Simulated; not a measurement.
GeF₄:
```cif
data_F4Ge
_chemical_formula_sum 'Ge1 F4'
_space_group_name_H-M_alt 'P 1'
_space_group_IT_number 1
_cell_length_a 5.06121
_cell_length_b 5.06121
_cell_length_c 5.06121
_cell_angle_alpha 109.471
_cell_angle_beta 109.471
_cell_angle_gamma 109.471
loop_
_space_group_symop_operation_xyz
  'x, y, z'
loop_
_atom_site_label
_atom_site_type_symbol
_atom_site_fract_x
_atom_site_fract_y
_atom_site_fract_z
_atom_site_occupancy
Ge1 Ge 0.00000 0.00000 0.00000 1
F1 F 0.00000 0.66138 0.00000 1
F2 F 0.33862 0.33862 0.33862 1
F3 F 0.66138 0.00000 0.00000 1
F4 F 0.00000 0.00000 0.66138 1
```

Relaxed with PBE.

Task: Which orbitals make up the states near the band edges at the PBE level (PAW)?

Result: Top 1 eV of the valence band: F 2p 99 %. Bottom 1 eV of the conduction band: Ge 4s 55 %, F 2p 31 %, F 2s 5 %. Projections are on Löwdin-orthogonalised atomic valence shells; empty p or d shells of many metals are not among them.

Task: Tabulate the density of states.

Result: States/eV per cell of 5 atoms, in 0.25 eV bins, energy from the valence-band maximum.

| E (eV) | total | F 2p | Ge 4p | Ge 4s |
|---|---|---|---|---|
| -5.75 | 0.00 | 0.00 | 0.00 | 0.00 |
| -5.50 | 6.29 | 3.78 | 0.01 | 1.68 |
| -5.25 | 1.71 | 1.05 | 0.01 | 0.44 |
| -5.00 | 0.00 | 0.00 | 0.00 | 0.00 |
| -4.75 | 0.00 | 0.00 | 0.00 | 0.00 |
| -4.50 | 0.00 | 0.00 | 0.00 | 0.00 |
| -4.25 | 0.00 | 0.00 | 0.00 | 0.00 |
| -4.00 | 0.00 | 0.00 | 0.00 | 0.00 |
| -3.75 | 0.00 | 0.00 | 0.00 | 0.00 |
| -3.50 | 0.00 | 0.00 | 0.00 | 0.00 |
| -3.25 | 0.00 | 0.00 | 0.00 | 0.00 |
| -3.00 | 0.00 | 0.00 | 0.00 | 0.00 |
| -2.75 | 8.76 | 7.30 | 1.10 | 0.00 |
| -2.50 | 8.98 | 7.69 | 0.87 | 0.00 |
| -2.25 | 6.26 | 5.52 | 0.43 | 0.00 |
| -2.00 | 0.00 | 0.00 | 0.00 | 0.00 |
| -1.75 | 0.00 | 0.00 | 0.00 | 0.00 |
| -1.50 | 0.00 | 0.00 | 0.00 | 0.00 |
| -1.25 | 0.00 | 0.00 | 0.00 | 0.00 |
| -1.00 | 5.89 | 5.73 | 0.11 | 0.00 |
| -0.75 | 18.71 | 18.31 | 0.22 | 0.00 |
| -0.50 | 15.45 | 15.17 | 0.15 | 0.00 |
| -0.25 | 16.49 | 16.42 | 0.01 | 0.00 |
| 0.00 | 7.46 | 7.43 | 0.00 | 0.00 |
| 0.25 | 0.00 | 0.00 | 0.00 | 0.00 |
| 0.50 | 0.00 | 0.00 | 0.00 | 0.00 |
| 0.75 | 0.00 | 0.00 | 0.00 | 0.00 |
| 1.00 | 0.00 | 0.00 | 0.00 | 0.00 |
| 1.25 | 0.00 | 0.00 | 0.00 | 0.00 |
| 1.50 | 0.00 | 0.00 | 0.00 | 0.00 |
| 1.75 | 0.00 | 0.00 | 0.00 | 0.00 |
| 2.00 | 0.00 | 0.00 | 0.00 | 0.00 |
| 2.25 | 0.00 | 0.00 | 0.00 | 0.00 |
| 2.50 | 0.00 | 0.00 | 0.00 | 0.00 |
| 2.75 | 0.00 | 0.00 | 0.00 | 0.00 |
| 3.00 | 0.00 | 0.00 | 0.00 | 0.00 |
| 3.25 | 0.00 | 0.00 | 0.00 | 0.00 |
| 3.50 | 0.00 | 0.00 | 0.00 | 0.00 |
| 3.75 | 0.00 | 0.00 | 0.00 | 0.00 |
| 4.00 | 0.00 | 0.00 | 0.00 | 0.00 |
| 4.25 | 0.00 | 0.00 | 0.00 | 0.00 |
| 4.50 | 0.00 | 0.00 | 0.00 | 0.00 |
| 4.75 | 0.00 | 0.00 | 0.00 | 0.00 |
| 5.00 | 0.00 | 0.00 | 0.00 | 0.00 |
| 5.25 | 0.00 | 0.00 | 0.00 | 0.00 |
| 5.50 | 0.00 | 0.00 | 0.00 | 0.00 |
| 5.75 | 0.09 | 0.03 | 0.00 | 0.05 |
| 6.00 | 0.37 | 0.11 | 0.01 | 0.21 |
| 6.25 | 0.64 | 0.19 | 0.03 | 0.35 |
| 6.50 | 1.04 | 0.33 | 0.05 | 0.58 |
| 6.75 | 2.29 | 0.76 | 0.06 | 1.30 |
| 7.00 | 2.57 | 0.88 | 0.05 | 1.47 |
| 7.25 | 0.73 | 0.25 | 0.02 | 0.41 |
| 7.50 | 0.27 | 0.10 | 0.01 | 0.16 |
| 7.75 | 0.01 | 0.00 | 0.00 | 0.00 |
| 8.00 | 0.00 | 0.00 | 0.00 | 0.00 |
| 8.25 | 0.00 | 0.00 | 0.00 | 0.00 |
| 8.50 | 0.00 | 0.00 | 0.00 | 0.00 |
| 8.75 | 0.00 | 0.00 | 0.00 | 0.00 |
| 9.00 | 0.00 | 0.00 | 0.00 | 0.00 |
| 9.25 | 0.00 | 0.00 | 0.00 | 0.00 |
| 9.50 | 0.00 | 0.00 | 0.00 | 0.00 |
| 9.75 | 0.00 | 0.00 | 0.00 | 0.00 |
| 10.00 | 0.00 | 0.00 | 0.00 | 0.00 |
| 10.25 | 1.80 | 0.22 | 1.34 | 0.01 |
| 10.50 | 4.34 | 0.55 | 3.15 | 0.06 |

Space group I-43m. The workflow started from a Materials Project entry (that database holds measured and hypothetical structures alike); the Crystallography Open Database files this formula in space group No. 217, but the cells were not matched. Whether it is the stable phase at ambient conditions was not checked. Symmetry was held in the PBE relaxation; its stability against distortions is not shown here. A crystal of weakly bound molecules computed without a dispersion correction: the cell and the soft elastic constants depend strongly on that. Spin–orbit coupling is left out wherever it is not named.

Potentials: the later of the program's two PAW sets.
